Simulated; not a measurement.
# CsCl-type AcSb, explained

Computed with an electronic-structure code (plane waves, PAW, 600 eV cutoff): r²SCAN, scalar-relativistic, no spin polarisation, 8×8×8 k-mesh, Gaussian smearing of 0.05 eV; PAW files: the program's generated set soft_2.

The cell came from substitution into a structure type; whether the compound takes it is for experiment to say.

The relaxed structure (symmetry read at 0.01 Å). Symmetry: Pm-3m, No. 221, cubic system. Conventional cell: a = 4.103 Å, b = 4.103 Å, c = 4.103 Å, α = 90.00°, β = 90.00°, γ = 90.00°. Around Ac (site symmetry m-3m) lie 8 Sb at 3.55 Å. Sb (site symmetry m-3m) is surrounded by 8 Ac at 3.55 Å. (Neighbours are counted to 15 % beyond the shortest distance.)

**Question.** Should it be a metal or an insulator?

**Answer.** Formal charges Ac³⁺, Sb³⁻ balance and leave closed shells on every ion, yet the run finds no gap: the anions' valence bands overlap the cations' empty bands by 0.2 eV on the mesh. Semilocal functionals make gaps too small, by up to about 1 eV in such compounds, so the real crystal may have a narrow gap or be a semimetal.

**Question.** How ionic is it?

**Answer.** Bader charges against formal ones: Ac +1.66 (+3), Sb −1.66 (−3). The cations give up 55 % of the formal charge; Bader charges stay under formal ones because the anions' density reaches into the cations' basins, the more so the higher the formal charge and the softer the anion.

**Question.** How stiff is it, in energy terms?

**Answer.** B0·V0 = 54.6 GPa × 34.53 Å³ = 11.77 eV/atom sets the scale: near the minimum ΔE ≈ ½ B0 V0 x², with x = V/V0 − 1, and a pressure of 0.5 GPa squeezes the volume by about 1 %. At the ends of the curve: x = −4.0 % predicts 9.4 meV/atom and the run gives 10.1; x = +7.0 % predicts 28.9 meV/atom and the run gives 25.7. The lopsidedness is anharmonic: atoms resist being pushed together more than being pulled apart.

All results together:

```
Volume                                                : 34.53 Å³/atom
Band gap                                              : zero (metallic)
Density of states at the Fermi level                  : about 0.2 states/(eV·atom)
Bader charges                                         : Ac 1.66; Sb -1.66 e
f electrons (orthogonalised atomic orbitals)          : Ac 0.48
Formation energy from the elements (0 K, uncorrected) : -1.19 eV/atom
Bulk modulus (Birch–Murnaghan)                        : 55 GPa
Pressure derivative B0′                               : 4.1
```

For elements this heavy, spin–orbit coupling would shift levels and gaps; it isn't included here.

Time and hardware: 6 of the runs behind this (r2SCAN single point; inputs of 2 atoms) took 7.6 to 29 s of wall time each (median 8 s), on 2 threads of Arm Neoverse V1. Launch command: `dft run input.yaml --threads 2 --pin off --max-ram 3072MiB --backend cpu --events-out ev --progress --plain --runs-dir out`. The hosts were shared with other jobs. The program was a development build.
